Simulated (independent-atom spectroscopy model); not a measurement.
## X-ray reflectivity of TiO₂ / Si

Calculated: specular X-ray reflectivity by Parratt recursion with Névot-Croce roughness and Henke factors; no beam divergence or background; θ is the grazing angle of incidence, not 2θ. Photon energy 8047.8 eV; layers from the top.

```csv
layer,density (g/cm³),thickness (nm),roughness of its top (nm)
TiO₂,3.73,2.39,0.52
Si,2.33,substrate,0.64
```

```csv
θ (°),log₁₀ R
0.1,-0.02
0.15,-0.03
0.2,-0.05
0.25,-0.78
0.3,-1.26
0.35,-1.56
0.4,-1.79
0.45,-1.98
0.5,-2.15
0.55,-2.30
0.6,-2.44
0.65,-2.57
0.7,-2.70
0.75,-2.82
0.8,-2.94
0.85,-3.06
0.9,-3.17
0.95,-3.29
1,-3.41
1.05,-3.53
1.1,-3.65
1.15,-3.78
1.2,-3.90
1.25,-4.03
1.3,-4.16
1.35,-4.29
1.4,-4.42
1.45,-4.56
1.5,-4.69
1.55,-4.83
1.6,-4.96
1.65,-5.08
1.7,-5.21
1.75,-5.32
1.8,-5.42
1.85,-5.52
1.9,-5.61
1.95,-5.69
2,-5.76
2.05,-5.82
```

The reflectivity stays below one half from 0.25° on. Away from its ends the grid shows no minima deeper than 0.02 in log₁₀ R, and log₁₀ R is -5.8 at 2.05°.
